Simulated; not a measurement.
# Formation energy of PaF₂ (CdCl2-type structure)

Level of theory: DFT, LDA, scalar-relativistic, collinear spin; plane waves to 420 eV with PAW datasets, 12×12×12 k-mesh, Gaussian smearing of 0.05 eV; PAW files: the program's generated set soft_2.

This is a trial structure made by placing the elements on a prototype's sites, so it needn't be the stable form.

It takes space group R-3m (No. 166, trigonal). The conventional cell has a = 3.121 Å, b = 3.121 Å, c = 24.593 Å, α = 90.00°, β = 90.00°, γ = 120.00°. Pa (site symmetry -3m) is surrounded by 6 F at 2.40 Å. F (site symmetry 3m) is surrounded by 3 Pa at 2.40 Å. (Shells end 15 % past the nearest neighbour.)

The elements were computed in their standard states (gases as isolated molecules) with the same datasets, cutoff and functional (metals past bismuth relaxed, though not below 94.5 % of their measured volumes, the rest of the way estimated from pressure and bulk modulus). Absolute energies hang on the potentials; compare differences alone.

Energy of the relaxed cell (3 atoms, smearing extrapolated to zero): -14869.008 eV. Elements, in eV/atom: Pa -13278.857, F -790.694.

What is the formation energy?

[-14869.008 − (1 × -13278.857 + 2 × -790.694)] / 3 = -2.92 eV/atom, or -282 kJ per mole of atoms.

The value is for 0 K, without zero-point energy and without any correction for the binding of gas molecules. Uncorrected semilocal values for oxides, chalcogenides and halides often miss by tenths of an eV an atom. A negative value shows stability against the elements alone, not against other compounds or structures.

No spin–orbit coupling, a notable omission for heavy elements. The run wasn't fully tested for a lower electronic state. The structure is built of weakly bound layers, and this functional has no dispersion term, so their spacing and all that hangs on it (volume, the soft elastic constants, low modes, dielectric constants) are poorly given.

The run behind this (3 atoms in its input, 2 SCF iterations) took 59 s on 4 threads of Arm Neoverse N1. Launch command: `dft run input.yaml --threads 4 --pin off --max-ram 4096MiB --backend cpu --events-out ev --progress --plain --runs-dir out`. The host was shared with other jobs. The program was a development build.
